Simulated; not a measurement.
MoRu:
```
MoRu
1.0
    2.74544     0.00000     0.00000
    0.00000     2.74544     0.00000
    0.00000     0.00000     3.80658
Ru Mo
1 1
Cartesian
  0.00000   0.00000   0.00000
  1.37272   1.37272   1.90329
```

Relaxed with PBEsol. Special points in fractions of this cell's reciprocal vectors: Γ (0.000, 0.000, 0.000); X (0.000, 0.500, 0.000); M (0.500, 0.500, 0.000); Z (0.000, 0.000, 0.500); R (0.000, 0.500, 0.500); A (0.500, 0.500, 0.500).

List the band energies nearest the Fermi level at these points for PBEsol (plane waves, PAW).

In eV from the Fermi level; about four levels below and three above (degenerate sets whole), none deeper than 8.9 eV; … stands for higher levels left out; points with the same levels are listed once.

| k | below | above |
|---|---|---|
| Γ | -5.28 -1.87 -1.87 -1.46 | 0.42 1.13 3.55 |
| X | -2.38 -2.17 -1.05 -0.20 | 0.39 1.78 … |
| M | -5.93 -5.78 -5.25 -5.25 | 2.22 2.35 3.63 |
| Z | -3.33 -1.05 -0.55 -0.55 | 0.17 0.77 … |
| R | -2.16 -2.14 -2.01 -1.27 | 1.26 1.58 2.22 |
| A | -2.93 -2.93 -2.40 -2.40 -0.40 | 1.50 2.22 4.99 |

Space group P4/mmm (L1₀ or tetragonal B2). The start of the workflow was typed in or built on a structure type; neither database checked (COD, Materials Project) lists it. Its standing as an ambient phase is unchecked. Symmetry was held in the PBEsol relaxation; of distortions, only those at the zone centre were tested. The run is not spin-polarised. Scalar-relativistic: spin–orbit coupling is off unless named, which matters more the heavier the elements.

Potentials: the earlier of the program's two PAW sets. The files were generated under PBE; for other functionals the program regenerates the frozen cores, and for LDA and PBEsol the local potential too.
